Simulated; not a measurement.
## Ni, first-principles data

Ni:
```xyz
1
Lattice="2.2889 0.0000 0.0000 0.0000 2.2889 0.0000 0.0000 0.0000 2.2889" Properties=species:S:1:pos:R:3 pbc="T T T"
Ni     0.0000     0.0000     0.0000
```
Starting moments (μB, in the order of the atoms Ni): 0.5.

Space group Pm-3m (No. 221), simple cubic; conventional cell a = b = c = 2.289 Å, α = β = γ = 90.00°.

Method: plane-wave PAW PBEsol. Structure relaxed to zero pressure with the same functional. Other levels are named where they apply.

**Cell and energy**

| Item | Value |
|---|---|
| Volume per atom | 11.99 Å³ |
| Density | 8.13 g/cm³ |

**Electronic structure**

| Property | Value |
|---|---|
| Electronic character | metallic (no gap) |
| Density of states at the Fermi level | 1.9 states/eV per atom (mean over ±0.08 eV) |

**Magnetism**

| Quantity | Result |
|---|---|
| Magnetic order | ferromagnetic |
| Net moment | 0.52 μB per atom |

**Mechanics**

| Property | Value |
|---|---|
| Bulk modulus (Birch–Murnaghan fit) | 164 GPa |
| Pressure derivative B′ | 5.0 |
| Elastic constants (relaxed ions, GPa) | C11 = 412, C12 = 41.2, C44 = -37.0 |
| Mechanical stability | unstable (C has a negative eigenvalue) |

The cell is a constructed one: a structure type filled with these elements; neither database checked (COD, Materials Project) lists it. It is not the phase usual at ambient conditions (space group No. 225). The cell was relaxed with PBEsol under the symmetry of its start. Spin order of the final state: ferromagnetic, chosen from 3 collinear starts compared on coarse meshes (ties went to the first, and starts can fall back to one state), not a proven ground state. As this level gives no gap, shear constants depend on the k-mesh and smearing (Fermi–Dirac, 0.1 eV here). On the denser mesh and wider smearing of the elastic run this cell carries a stress of 0.4 GPa.

Potentials: the later of the program's two PAW sets.
